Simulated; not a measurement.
The relaxed structure here is a generated cell of MoSe2: the first start was made by placing the elements on the sites of a structure type, and the end was not matched to a known phase here, so it may be hypothetical. Known forms of MoSe2 include space group No. 194.

The end point of a relaxation of MoSe₂. Space group P2₁/c (No. 14). Calculation: PBEsol (plane waves to 420 eV, PAW, scalar-relativistic).

```cif
data_Mo4Se8
_chemical_formula_sum 'Mo4 Se8'
_space_group_name_H-M_alt 'P21/c'
_space_group_IT_number 14
_space_group_name_Hall '-P 2ybc'
_cell_length_a 5.48496
_cell_length_b 6.75025
_cell_length_c 6.11149
_cell_angle_alpha 90.000
_cell_angle_beta 100.514
_cell_angle_gamma 90.000
loop_
_atom_site_label
_atom_site_type_symbol
_atom_site_symmetry_multiplicity
_atom_site_Wyckoff_symbol
_atom_site_fract_x
_atom_site_fract_y
_atom_site_fract_z
_atom_site_occupancy
Mo1 Mo 4 e 0.26299 0.96801 0.10913 1
Se1 Se 4 e 0.08391 0.60156 0.22626 1
Se2 Se 4 e 0.44593 0.28995 0.01825 1
```

```json
{
 "volume_per_atom": "18.54 Å³",
 "band_gap": "zero (metallic)",
 "Density of states at the Fermi level": "about 0.45 states/eV/atom (0.05 eV Fermi–Dirac broadening, 7×6×6 k-mesh)",
 "shortest_distances": "Mo–Se 2.41 Å; Se–Se 2.91 Å; Mo–Mo 2.98 Å",
 "k-mesh": "7×6×6"
}
```

Band energies at high-symmetry points (eV from the Fermi level; labels of this space group; no spin-orbit coupling), from −5 eV up to 4.6 eV:

```tsv
point	energies
Γ	-4.46 -4.31 -4.30 -3.84 -3.59 -3.52 -3.33 -2.87 -2.81 -2.71 -2.33 -2.27 -2.11 -1.29 -1.28 -1.00 -0.40 -0.35 -0.26 -0.11 0.45 0.49 0.93 1.06 1.07 1.43 1.82 2.08 2.11 2.46 2.50 2.62 2.97 3.21 3.32 3.60
Z	-4.88 -4.88 -4.49 -4.49 -4.15 -4.15 -3.70 -3.70 -3.03 -3.03 -2.95 -2.95 -2.19 -2.19 -1.76 -1.76 -1.01 -1.01 -0.53 -0.53 -0.31 -0.31 0.48 0.48 1.24 1.24 1.55 1.55 1.78 1.78 2.13 2.13 2.46 2.46 2.67 2.67 3.99 3.99
D	-4.83 -4.83 -4.18 -4.18 -3.92 -3.92 -3.92 -3.92 -3.22 -3.22 -3.07 -3.07 -2.28 -2.28 -2.04 -2.04 -2.00 -2.00 -1.08 -1.08 0.20 0.20 0.46 0.46 0.98 0.98 1.50 1.50 1.77 1.77 2.10 2.10 2.50 2.50 3.32 3.32 3.76 3.76
B	-4.56 -4.56 -4.33 -4.33 -4.02 -4.02 -3.43 -3.43 -3.29 -3.29 -2.83 -2.83 -2.35 -2.35 -1.96 -1.96 -1.79 -1.79 -0.83 -0.83 -0.12 -0.12 0.37 0.37 0.92 0.92 1.31 1.31 1.64 1.64 2.30 2.30 2.50 2.50 3.23 3.23 3.82 3.82
A	-4.93 -4.93 -4.26 -4.26 -3.56 -3.56 -3.35 -3.35 -3.03 -3.03 -2.41 -2.41 -2.15 -2.15 -1.76 -1.76 -1.68 -1.68 -1.00 -1.00 -0.77 -0.77 0.38 0.38 0.74 0.74 1.42 1.42 1.58 1.58 2.27 2.27 2.80 2.80 3.26 3.26 3.99 3.99
E	-4.95 -4.95 -4.85 -4.85 -4.54 -4.54 -4.14 -4.14 -3.34 -3.34 -3.19 -3.19 -2.64 -2.64 -2.36 -2.36 -2.01 -2.01 -1.27 -1.27 -0.88 -0.88 -0.26 -0.26 -0.16 -0.16 0.90 0.90 1.37 1.37 1.59 1.59 2.43 2.43 2.53 2.53 3.04 3.04 3.80 3.80
C2	-4.92 -4.92 -4.12 -4.12 -4.04 -4.04 -3.37 -3.37 -2.73 -2.73 -2.59 -2.59 -2.27 -2.27 -1.88 -1.88 -1.09 -1.09 -0.94 -0.94 -0.53 -0.53 0.09 0.09 1.09 1.09 1.48 1.48 1.85 1.85 2.20 2.20 2.65 2.65 3.19 3.19 3.27 3.27
Y2	-4.78 -4.38 -4.18 -3.95 -3.82 -3.47 -3.32 -3.23 -2.50 -2.41 -2.41 -2.21 -2.07 -1.73 -1.51 -1.43 -1.38 -1.03 -0.80 -0.61 -0.57 0.42 0.44 0.50 1.21 1.52 1.52 1.75 1.84 2.13 2.47 2.91 2.98 3.05 3.27 4.10 4.40
```

No spin polarisation in the result.

The run could not lose the symmetry of its start: the end is stationary, and may be a saddle point rather than a minimum.
